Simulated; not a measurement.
NaCuSe:
Space group P4/nmm, origin choice 1 (No. 129); a = b = 4.1002 Å, c = 6.8960 Å, α = β = γ = 90.00°

```tsv
atom	site	symmetry	x	y	z
Se	2c	4mm	0.0000	0.5000	0.2783
Na	2c	4mm	0.5000	0.0000	0.1631
Cu	2b	-4m2	0.5000	0.5000	0.5000
```

Relaxed at zero pressure with PBE (plane waves, PAW).

Q: The volume is lowered by 3 % and shape and atoms relax at that volume. What pressure results, and how do the axes share the change?

A: 1.3 GPa; a -1.0 %, b -1.0 %, c -1.1 %; the energy rises by 2 meV/atom.

Q: Give the new structure.

A: 
Space group P4/nmm, origin choice 1 (No. 129); a = b = 4.061 Å, c = 6.819 Å, α = β = γ = 90.00°

| atom | site | symmetry | x | y | z |
|---|---|---|---|---|---|
| Se | 2c | 4mm | 0.0000 | 0.5000 | 0.2753 |
| Na | 2c | 4mm | 0.5000 | 0.0000 | 0.1615 |
| Cu | 2b | -4m2 | 0.5000 | 0.5000 | 0.5000 |

The phase is kept; no other phase was compared at this pressure.

The workflow started from an entry of the Crystallography Open Database (COD). Whether it is the stable phase at ambient conditions was not checked. The PBE relaxation kept the symmetry of its start; whether a distortion lowers the energy is not shown. No spin polarisation was allowed.

Potentials: the later of the program's two PAW sets.
